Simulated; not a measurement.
**Harmonic thermodynamics of CdPd**

Theory: DFT PBE, scalar-relativistic, plane waves, PAW. Cutoff 420 eV, 16×16×12 k-points (Γ-centred), Gaussian smearing of 0.10 eV. No spin polarisation. Phonons by linear response, acoustic sum rule imposed.

The cell, relaxed at this level:
```cif
data_structure
_symmetry_space_group_name_H-M 'P4/mmm'
_symmetry_Int_Tables_number 123
_cell_length_a 3.0614
_cell_length_b 3.0614
_cell_length_c 3.7254
_cell_angle_alpha 90.000
_cell_angle_beta 90.000
_cell_angle_gamma 90.000
_cell_volume 34.91
loop_
_atom_site_label
_atom_site_type_symbol
_atom_site_symmetry_multiplicity
_atom_site_Wyckoff_symbol
_atom_site_fract_x
_atom_site_fract_y
_atom_site_fract_z
_atom_site_occupancy
Cd1 Cd 1 a 0.00000 0.00000 0.00000 1
Pd1 Pd 1 d 0.50000 0.50000 0.50000 1
```

The cell has the CuAu (L1_0) type, in a space group that the part of the Crystallography Open Database at hand lists for this formula; it was reached from a generator's guess. In a metal, frequencies and elastic constants depend on the k mesh and the smearing, soft modes and shear constants most. Some empty bands missed the eigensolver's threshold.

Force constants from linear response on a 4×4×4 q mesh, interpolated to a fine mesh.

Phonon density of states, in bins of 5 cm⁻¹:
| bin centre (cm⁻¹) | share of modes (%) |
| --- | --- |
| 2.5 | 0.0 |
| 7.5 | 0.0 |
| 12.5 | 0.0 |
| 17.5 | 0.1 |
| 22.5 | 0.1 |
| 27.5 | 0.2 |
| 32.5 | 0.4 |
| 37.5 | 0.5 |
| 42.5 | 0.8 |
| 47.5 | 1.2 |
| 52.5 | 1.8 |
| 57.5 | 2.0 |
| 62.5 | 2.2 |
| 67.5 | 2.5 |
| 72.5 | 3.0 |
| 77.5 | 3.7 |
| 82.5 | 4.5 |
| 87.5 | 4.5 |
| 92.5 | 5.4 |
| 97.5 | 5.2 |
| 102.5 | 5.1 |
| 107.5 | 5.5 |
| 112.5 | 4.9 |
| 117.5 | 2.7 |
| 122.5 | 4.6 |
| 127.5 | 3.6 |
| 132.5 | 3.2 |
| 137.5 | 3.2 |
| 142.5 | 2.8 |
| 147.5 | 2.6 |
| 152.5 | 5.1 |
| 157.5 | 7.4 |
| 162.5 | 6.9 |
| 167.5 | 3.2 |
| 172.5 | 1.0 |
| 177.5 | 0.2 |

(1) Give the zero-point energy per atom.

(2) How large are the vibrational entropy and heat capacity at 300 K?

(3) Tabulate them against temperature.

Answers

(1) 21.1 meV.

(2) S = 5.03 k_B and C_V = 2.92 k_B per atom, 97 % of the Dulong–Petit value.

(3)
| T (K) | F_vib (meV/atom) | S (k_B/atom) | C_V (k_B/atom) |
| --- | --- | --- | --- |
| 100 | 14.3 | 2.03 | 2.39 |
| 200 | -11.8 | 3.87 | 2.82 |
| 300 | -50.5 | 5.03 | 2.92 |
| 400 | -97.7 | 5.88 | 2.95 |
| 500 | -151.3 | 6.54 | 2.97 |
| 600 | -210.1 | 7.08 | 2.98 |
| 700 | -273.2 | 7.54 | 2.98 |
| 800 | -339.9 | 7.94 | 2.99 |
| 900 | -409.9 | 8.29 | 2.99 |
| 1000 | -482.8 | 8.61 | 2.99 |

The PBE phonon run behind this took 35 min (wall time) on 3 threads of Intel Xeon Platinum 8259CL (Skylake/Cascade Lake), with a peak memory of 5 GiB. Command: `dft run input.yaml --threads 3 --pin off --max-ram 7680MiB --backend cpu --events-out ev --progress --plain --runs-dir out`. The host was shared, and the program was a development build.
